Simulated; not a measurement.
GdBPd₃:
```yaml
crystal:
  lattice:
    - [4.30966, 0.00000, 0.00000]
    - [0.00000, 4.30966, 0.00000]
    - [0.00000, 0.00000, 4.30966]
  atoms:
    - { symbol: Gd, position: [0.00000, 0.00000, 0.00000], spin: 7.2 }
    - { symbol: Pd, position: [0.00000, 0.50000, 0.50000] }
    - { symbol: Pd, position: [0.50000, 0.00000, 0.50000] }
    - { symbol: Pd, position: [0.50000, 0.50000, 0.00000] }
    - { symbol: B, position: [0.50000, 0.50000, 0.50000] }
```

Relaxed with r²SCAN. Special points in fractions of this cell's reciprocal vectors: Γ (0.000, 0.000, 0.000); X (0.000, 0.500, 0.000); M (0.500, 0.500, 0.000); R (0.500, 0.500, 0.500).

Problem. List the band energies nearest the Fermi level at these points for the unnamed program at the r²SCAN level (PAW).

Solution. In eV from the Fermi level; about four levels below and three above (degenerate sets whole), none deeper than 8.9 eV; points with the same levels are listed once.

```
k                                  below                     above
---  -----------------------------------  ------------------------
Γ ↑  -1.81 -1.81 -1.81 -1.48 -1.48 -1.48  1.74 1.74 4.18 4.18 4.18
X ↑              -2.92 -2.92 -2.60 -1.81            0.22 0.22 1.38
M ↑              -2.72 -1.83 -0.44 -0.44            1.59 1.59 2.39
R ↑        -3.07 -3.07 -1.97 -1.97 -1.97            0.19 0.19 0.19
Γ ↓  -1.79 -1.79 -1.79 -1.49 -1.49 -1.49            1.17 1.17 1.17
X ↓              -2.98 -2.98 -2.61 -1.79            0.45 0.45 1.18
M ↓              -2.82 -1.37 -0.38 -0.38       1.29 1.29 1.31 1.31
R ↓        -3.04 -3.04 -1.95 -1.95 -1.95            0.41 0.41 0.41
```

Space group Pm-3m (cubic perovskite). The workflow started from an entry of the Crystallography Open Database (COD). Its standing as an ambient phase is unchecked. The relaxed edge, 4.310 Å, is far above the measured 4.146 Å filed there, more than r²SCAN usually misses by: the sample probably held less boron than this fully filled cell, which is best read as hypothetical. The cell was relaxed with r²SCAN under the symmetry of its start; whether a distortion lowers the energy is not shown. Magnetic state: ferromagnetic, the only order run, not a proven ground state. The 4f shell is in the valence, and the state reached may lie above the lowest one. Other orbital occupations within this spin state were not tried. No Hubbard U is applied. Scalar-relativistic: spin–orbit coupling is off unless named, which matters more the heavier the elements.

Potentials: the later of the program's two PAW sets.
